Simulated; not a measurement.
Si3N4 in space group Fd-3m (No. 227; Si on 16c, Si on 8b, N on 32e) at seven volumes, the unnamed program at the PBEsol level (PAW), the atoms relaxed in a fixed cubic cell at each. One row is withheld.

```tsv
V (Å³/atom)	P (GPa)	gap on the k-mesh (eV)
7.544	?	?
7.793	21.67	3.53
8.042	10.00	3.41
8.291	0.00	3.29
8.539	-8.58	3.17
8.788	-15.92	3.07
9.037	-22.19	2.96
```

Question: Fit the shown pressures and predict the withheld one.

Answer: Third-order Birch–Murnaghan: P = (3/2)B₀(x^(7/2) − x^(5/2))[1 + (3/4)(B′ − 4)(x − 1)] with x = (V₀/V)^(2/3). Least squares on the six rows gives V₀ = 8.290 Å³/atom, B₀ = 308.0 GPa, B′ = 4.16. At V = 7.544, x = 1.0649 and P = 35.35 GPa. The run itself gave 35.27 GPa.

Question: Do the same for the gap.

Answer: A parabola in y = ln(V/V₀) gives E_g = 3.29 + (-3.9)y + (1)y² eV; at y = -0.0943 that is 3.66 eV. The run gave 3.66 eV.

The cell was relaxed with PBEsol under the symmetry of its start.

Potentials: the earlier of the program's two PAW sets. The files were generated under PBE; for other functionals the program regenerates the frozen cores, and for LDA and PBEsol the local potential too.
